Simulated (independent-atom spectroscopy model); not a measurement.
**Angle-resolved photoemission from 11 nm Au on SrTiO₃**

Model calculation of the angle-resolved photoelectron peak ratio of a uniform film on a substrate, with effective attenuation lengths from TPP-2M inelastic mean free paths (nominal band gaps) corrected for elastic scattering by the single-scattering albedo, Dirac-Hartree-Slater cross sections, magic-angle geometry in the dipole approximation. Angles are from the surface normal. Film Au (17.97 g/cm³) on SrTiO₃ (5.12 g/cm³), photon energy 9251.7 eV, peaks Au 3p3/2 (film) and Ti 1s (substrate).

Attenuation lengths: 4.73 nm for the film peak in the film, 3.26 nm for the substrate peak in the film and 5.83 nm in the substrate.

The ratio is R = R∞·[1 − exp(−d/(L_f cos θ))]/exp(−d/(L_s cos θ)), with L_f and L_s the first two lengths and R∞ = 2.947 the ratio of the bulk signals, which holds the third.

```tsv
emission angle (°)	film/substrate ratio
0	77.8
10	82.3
20	98.1
30	135
40	230
```
